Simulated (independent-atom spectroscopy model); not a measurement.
Model calculation of the angle-resolved photoelectron peak ratio of a uniform film on a substrate, with effective attenuation lengths from TPP-2M inelastic mean free paths (nominal band gaps) corrected for elastic scattering by the single-scattering albedo, Dirac-Hartree-Slater cross sections, magic-angle geometry in the dipole approximation. Angles are from the surface normal. Film Al₂O₃ (3.85 g/cm³) on Si (2.33 g/cm³), photon energy 1253.6 eV, peaks O 1s (film) and Si 2s (substrate).

Attenuation lengths: 1.63 nm for the film peak in the film, 2.36 nm for the substrate peak in the film and 2.33 nm in the substrate.

Task: The model is R = R∞·[1 − exp(−d/(L_f cos θ))]/exp(−d/(L_s cos θ)), with L_f and L_s the lengths of the film and substrate peaks in the film, and R∞ = 3.165 the ratio of the two bulk signals. How thick is the film?

```csv
emission angle (°),film/substrate ratio
0,75.7
10,79.5
20,93.1
30,124
40,202
45,285
```

Result: d = 7.5 nm. At normal emission 1 − exp(−d/L_f) = 0.990 and exp(−d/L_s) = 0.0414, which gives R ≈ 75.7.
